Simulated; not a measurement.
A scan (energy against volume; even scaling of the relaxed cell, symmetry kept) gave these values. Method: r2SCAN (plane waves to 500 eV, PAW, scalar-relativistic).

| Property | Value |
|---|---|
| Bulk modulus B₀ (third-order Birch-Murnaghan fit) | 12.1 GPa |
| Pressure derivative B₀′ (fit) | 3.8 |
| Equilibrium volume of the fit | 27.06 Å³/atom |

Task: Of these crystals, all scanned alike, which one is it?
(A) BaTiO₃ (cubic perovskite)
(B) MgS (rock salt)
(C) NaF (rock salt)
(D) RbH (rock salt)

Result: D, RbH (rock salt). The others have, for the bulk modulus: NaF 54.4 GPa, BaTiO3 180 GPa, MgS 79.8 GPa

All were relaxed with their symmetry unable to fall. BaTiO3 is run without spin polarisation. This is a high-temperature form of BaTiO3.

(Under strain, the slope of the energy per volume gives the stress and its curvature an elastic modulus.)
